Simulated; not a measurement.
The computed numbers are results of PBEsol, scalar-relativistic (no spin polarisation) in a plane-wave PAW code at 600 eV, 8×8×8 k-mesh, Gaussian smearing of 0.05 eV. The datasets are the program's generated set soft_2.

A crystal of composition XSi3, relaxed at this level of theory, gives this pattern between 10° and 80°.

Cu Kα1 powder pattern (kinematic, no thermal factors).
2θ (°) (relative intensity): 19.51 (100), 27.73 (89), 34.13 (92), 39.62 (46), 44.53 (52), 49.04 (40), 57.27 (32), 61.10 (27), 64.80 (18), 68.39 (38), 71.88 (11), 75.31 (12), 78.69 (22)

Task: Which lattice and cell does the pattern come from?

Result: Cubic, space group Pm-3m (No. 221), a = 4.546 Å, b = 4.546 Å, c = 4.546 Å, α = 90.00°, β = 90.00°, γ = 90.00°. The line positions fix the lattice at most, not the space group, and lines under 1 % of the strongest aren't listed; this is the group of the computed cell.

The calculation on XSi3, where X is one element, gave:

* Band gap: zero (metallic)
* Density of states at the Fermi level: about 0.2 states/(eV·atom)
* Formation energy from the elements (0 K, uncorrected): 0.50 eV/atom (unstable against the elements)
* Bulk modulus (Birch–Murnaghan): 54 GPa
* Pressure derivative B0′: 4.1

Sites: X on 1a, Si on 3c.

Task: Which element is X?
A. Th
B. Ra
C. Fr
D. Ac

Result: B. X is Ra, so the compound is RaSi3.

The cell came from substitution into a structure type; whether the compound takes it is for experiment to say.

Spin–orbit coupling, which matters for such heavy elements, is left out.

Cost: 5 of the runs behind this (PBEsol single point; inputs of 4 atoms) needed 2.2 to 10 s of wall time each (median 2.4 s), on 4 threads of Arm Neoverse V1. Launch command: `dft run input.yaml --threads 4 --pin off --max-ram 4096MiB --backend cpu --events-out ev --progress --plain --runs-dir out`. The hosts were shared, so the times are rough. The program was a development build.
